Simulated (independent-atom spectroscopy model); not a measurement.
# Ion backscattering of LuBi₂ClO₄

Material: LuBi₂ClO₄, density 8.883 g/cm³ (from a cell in the Crystallography Open Database). Calculated for a thin film: kinematic factor at the mean atomic weight, Rutherford cross section in the laboratory frame with L'Ecuyer screening, area = atoms × cross section. Energy loss, isotope splitting and nuclear resonances are left out, resolution is ideal, and atoms about as light as the ion give no peak.

Conditions: 1.5 MeV ⁴He ions, scattering angle 150°.

```
energy (keV)  assignment  relative intensity  kinematic factor  cross section (b/sr)
         577           O                 1.7            0.3848                 0.151
         982          Cl                 2.1            0.6549                 0.746
        1377          Lu                36.7            0.9182                  13.1
        1397          Bi               100.0            0.9310                  17.8
```

Question: How do the shares of the listed intensity compare with the atomic fractions?

Answer: Bi: 71.2 % of the intensity, 25.0 % of the atoms; Lu: 26.1 % of the intensity, 12.5 % of the atoms; Cl: 1.5 % of the intensity, 12.5 % of the atoms; O: 1.2 % of the intensity, 50.0 % of the atoms. The Rutherford cross section grows roughly as Z².
